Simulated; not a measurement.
Consider the following.

ZrRu:
```
CELL_PARAMETERS angstrom
      0.00000     2.64356     2.64356
      2.64356     0.00000     2.64356
      2.64356     2.64356     0.00000
ATOMIC_POSITIONS crystal
  Ru 0.00000 0.00000 0.00000
  Zr 0.50000 0.50000 0.50000
```

This is the PBEsol-relaxed structure.

All from PBEsol in a plane-wave PAW code, unless another level is named. Give the gap with spin–orbit coupling.

about 0.14 eV on the mesh and path.

What about the formation energy from the elements (no fitted shifts)?

9.6 kJ/mol of atoms.

Space group Fm-3m (rock salt). The start of the workflow was typed in or built on a structure type; neither database checked (COD, Materials Project) lists it. COD files the formula under space group No. 221, so this cell is another polymorph or a model. It is not the stable phase at this level: the positive formation energy puts it above the separate elements. Symmetry was held in the PBEsol relaxation. At this level the phase is mechanically unstable. The run is not spin-polarised. The references are the lowest solids computed at this level, not always the standard phases. Scalar-relativistic: spin–orbit coupling is off unless named, which matters more the heavier the elements.

Potentials: the earlier of the program's two PAW sets. The files were generated under PBE; for other functionals the program regenerates the frozen cores, and for LDA and PBEsol the local potential too.
